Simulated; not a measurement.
**¹¹⁹Sn Mössbauer parameters in SnI₄O₁₂**

Cell: a measured structure from the Crystallography Open Database (COD).

Space group P-1 (No. 2); a = 5.0576, b = 6.2808, c = 8.3865 Å, α = 87.68°, β = 88.65°, γ = 89.03°.

```csv
site,Wyckoff,site symmetry,x,y,z
Sn,1b,-1,0.0000,0.0000,0.5000
I2,2i,1,0.5055,0.7720,0.2463
I4,2i,1,0.9787,0.7048,0.8461
O6,2i,1,0.7720,0.9500,0.3070
O8,2i,1,0.2930,0.7940,0.4240
O10,2i,1,0.8520,0.7580,0.6430
O12,2i,1,0.8290,0.4480,0.8720
O14,2i,1,0.6620,0.5250,0.2980
O16,2i,1,0.7370,0.8650,0.9480
```

One atom of each set is listed.

Computed with an electronic-structure code: DFT, PBE, plane waves and PAW, scalar-relativistic, 420 eV cutoff, Γ-centred 5×4×3 k-points, Fermi–Dirac smearing 0.02 eV.

Isomer shifts (against SnO₂) follow from the electron density at the nucleus, δ = α(ρ − ρ₀), with α = 0.099 mm s⁻¹ a₀³ and ρ₀ = 183191.44 a₀⁻³ from a line fitted to 8 measured compounds at this level of theory (rms miss 0.12 mm/s). ΔE_Q = ½eQV_zz(1 + η²/3)^½ with Q = -0.132 b for the 23.9 keV state.

Q: Give the isomer shift and quadrupole splitting of each Sn site.

A: 

| site | atoms | first shell | ρ − ρ₀ (a₀⁻³) | δ (mm/s) | ΔE_Q (mm/s) | η |
| --- | --- | --- | --- | --- | --- | --- |
| Sn | 1 | 6 O at 2.04–2.06 Å | -0.4 | -0.04 | 0.52 | 0.41 |

The shift of Sn is typical of Sn(IV) in an ionic setting.

The calculated pressure of 8 GPa (PBE) comes largely from the unrelaxed atoms: it is 2.1 GPa once they are relaxed in the same cell. The largest force is 1.6 eV/Å, so the atoms aren't at the calculated equilibrium and relaxing them would move these values. Without spin–orbit coupling (the program notes it for Sn) the gradients can shift by some per cent, and by up to a factor of two, as the program warns.

Hardware: 2 threads of Intel Xeon 6975P-C (Granite Rapids) (x86_64; 8 cores open to the job, memory cap 5.0 GiB, no GPU), a shared host with a load of 0.5 a core. Wall time 30 s, CPU time 59 s, peak memory 1 GiB.
